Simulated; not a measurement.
BeTe:
Space group P6₃/mmc (No. 194); a = b = 3.8486 Å, c = 6.0257 Å, α = β = 90.00°, γ = 120.00°

```tsv
atom	site	symmetry	x	y	z
Be	2a	-3m.	0.0000	0.0000	0.0000
Te	2c	-6m2	0.3333	0.6667	0.2500
```

This is the PBE-relaxed structure.

All from plane-wave PAW PBE, unless another level is named. Predict the electronic character.

metallic (no gap).

Next, the formation energy from the elements (no fitted shifts)?

0.13 eV/atom.

What about the density of states at the Fermi level?

0.14 states/eV per atom (mean over ±0.08 eV).

Space group P6_3/mmc (NiAs type). The cell is a constructed one: a structure type filled with these elements; neither database checked (COD, Materials Project) lists it. COD files the formula under space group No. 216, so this cell is another polymorph or a model. Its standing as an ambient phase is unchecked. The cell was relaxed with PBE under the symmetry of its start; its stability against distortions is not shown here. The references are the lowest solids computed at this level, not always the standard phases. Spin–orbit coupling is left out wherever it is not named.

Potentials: the later of the program's two PAW sets.
